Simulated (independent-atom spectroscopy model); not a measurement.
**X-ray reflectivity of TaN / Si**

Model calculation of the specular X-ray reflectivity by Parratt recursion with Névot-Croce roughness and Henke factors; no beam divergence or background; θ is the grazing angle of incidence, not 2θ. Photon energy 8047.8 eV; layers from the top.

```csv
layer,density (g/cm³),thickness (nm),roughness of its top (nm)
TaN,13.86,4.8,0.1
Si,2.33,substrate,0.46
```

(θ (°), log₁₀ R): (0.100, -0.02), (0.150, -0.02), (0.200, -0.04), (0.250, -0.10), (0.300, -0.17), (0.350, -0.25), (0.400, -0.34), (0.450, -0.45), (0.500, -0.57), (0.550, -0.70), (0.600, -0.85), (0.650, -1.03), (0.700, -1.22), (0.750, -1.43), (0.800, -1.68), (0.850, -1.96), (0.900, -2.29), (0.950, -2.70), (1.000, -3.14), (1.050, -3.31), (1.100, -3.12), (1.150, -2.91), (1.200, -2.78), (1.250, -2.71), (1.300, -2.67), (1.350, -2.68), (1.400, -2.71), (1.450, -2.76), (1.500, -2.84), (1.550, -2.95), (1.600, -3.07), (1.650, -3.22), (1.700, -3.39), (1.750, -3.58), (1.800, -3.78), (1.850, -3.95), (1.900, -4.03), (1.950, -4.02), (2.000, -3.95), (2.050, -3.87), (2.100, -3.81), (2.150, -3.77), (2.200, -3.76), (2.250, -3.76), (2.300, -3.78), (2.350, -3.82), (2.400, -3.88), (2.450, -3.95), (2.500, -4.03), (2.550, -4.12)

The reflectivity stays below one half from 0.4° on. Away from its ends the grid shows 2 minima deeper than 0.02 in log₁₀ R, and log₁₀ R is -4.1 at 2.55°.
